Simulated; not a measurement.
Bi₂Te₃:
```xyz
5
Lattice="2.1935 1.2664 10.0937 -2.1935 1.2664 10.0937 0.0000 -2.5328 10.0937" Properties=species:S:1:pos:R:3 pbc="T T T"
Bi     0.0000     0.0000    18.1638
Bi     0.0000     0.0000    12.1172
Te     0.0000     0.0000    23.9433
Te     0.0000     0.0000     6.3376
Te     0.0000     0.0000     0.0000
```

Plane-wave PAW PBE+D3(BJ) gives a gap of 0.26 eV without spin–orbit coupling, maximum at Γ, minimum at Γ.

Q: What happens when spin–orbit coupling is switched on?

A: The gap shrinks to 0.15 eV at most. That is the gap on a 6×6×6 k-mesh, and the band edges can lie between its points, so the true gap at this level may be smaller or closed.

Space group R-3m. The cell was relaxed with PBE+D3(BJ) under the symmetry of its start; of distortions, only those at the zone centre were tested.

Potentials: the later of the program's two PAW sets.
